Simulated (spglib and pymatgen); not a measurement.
Simulated powder pattern, Fe Kα, λ = 1.93735 Å (kinematic, ideal powder, no thermal factors, no anomalous dispersion; the 14 strongest lines at most, above 1 %, up to 2θ = 90°):

| 2θ (°) | I/Imax (%) |
|---|---|
| 4.61 | 100 |
| 9.23 | 2.0 |
| 13.87 | 9.6 |
| 18.53 | 2.5 |
| 39.40 | 1.8 |
| 39.70 | 1.4 |
| 41.97 | 1.4 |
| 46.23 | 4.2 |
| 49.00 | 3.5 |
| 55.57 | 2.2 |
| 59.32 | 2.6 |
| 71.45 | 1.4 |
| 71.65 | 1.0 |

**Question.** Which structure gives this pattern?
A) MoSe2, P-3m1 (No. 164), a = b = 3.3211 Å, c = 36.0445 Å, α = β = 90.00°, γ = 120.00°
B) WSe2, P-6m2 (No. 187), a = b = 3.3181 Å, c = 29.7395 Å, α = β = 90.00°, γ = 120.00°
C) WSe2, P-3m1 (No. 164), a = b = 3.3178 Å, c = 24.0685 Å, α = β = 90.00°, γ = 120.00°

**Answer.** C, WSe2, P-3m1 (No. 164), a = b = 3.3178 Å, c = 24.0685 Å, α = β = 90.00°, γ = 120.00°

Other candidates: MoSe2, DFT-relaxed, Materials Project mp-1027692; WSe2, DFT-relaxed, Materials Project mp-1025572.

Coordinates from mp-1023933 of the Materials Project (computed, not measured). Worked out with spglib and pymatgen to 0.01 Å.
